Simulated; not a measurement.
Relaxed-ion elastic tensor of BP (rock salt, space group No. 225) in GPa (Voigt order), r²SCAN (plane waves, PAW); density 3.45 g/cm³, 10.06 Å³ per atom.

```
 219   132   132   0.0   0.0   0.0
 132   219   132   0.0   0.0   0.0
 132   132   219   0.0   0.0   0.0
 0.0   0.0   0.0  77.0   0.0   0.0
 0.0   0.0   0.0   0.0  77.0   0.0
 0.0   0.0   0.0   0.0   0.0  77.0
```

### Question
Is the crystal mechanically stable?

### Answer
Yes: the smallest eigenvalue of C is 77.0 GPa.

### Question
Work out the Voigt, Reuss and Hill averages.

### Answer
K_V = 161, K_R = 161, K_H = 161; G_V = 63.5, G_R = 58.6, G_H = 61.1 GPa.

### Question
Give Young's modulus, Poisson's ratio, Pugh's ratio and the universal anisotropy index.

### Answer
E = 9KG/(3K + G) = 163 GPa; ν = 0.33; K/G = 2.64 (ductile by the Pugh limit of 1.75); A_U = 5G_V/G_R + K_V/K_R − 6 = 0.41.

### Question
Estimate the sound speeds and the Debye temperature.

### Answer
v_l = √((K + 4G/3)/ρ) = 8390 m/s, v_t = √(G/ρ) = 4210 m/s, mean 4720 m/s; Θ = (h/k)(3n/4πV)^(1/3) v_m = 651 K.

### Question
Give the Zener ratio and Young's modulus along [100], [110] and [111].

### Answer
A = 2C44/(C11 − C12) = 1.78; 1/E = S11 − 2(S11 − S12 − S44/2)Γ with Γ = 0, 1/4, 1/3 gives 119, 171, 199 GPa.

### Question
Solve the Christoffel equation for the three sound speeds along [100], [110], [111].

### Answer
Eigenvalues of C_ijkl n_j n_l equal ρv². In km/s, slowest first: [100] 4.73, 4.73, 7.97; [110] 3.54, 4.73, 8.56; [111] 3.98, 3.98, 8.75.

Space group Fm-3m (rock salt). The start of the workflow was typed in or built on a structure type; neither database checked (COD, Materials Project) lists it. It is not the phase usual at ambient conditions (space group No. 216). Symmetry was held in the r²SCAN relaxation; whether a distortion lowers the energy is not shown. Its formation energy is positive at this level, so the cell may be metastable or incomplete. As this level gives no gap, shear constants depend on the k-mesh and smearing (Fermi–Dirac, 0.1 eV here).

Potentials: the later of the program's two PAW sets.
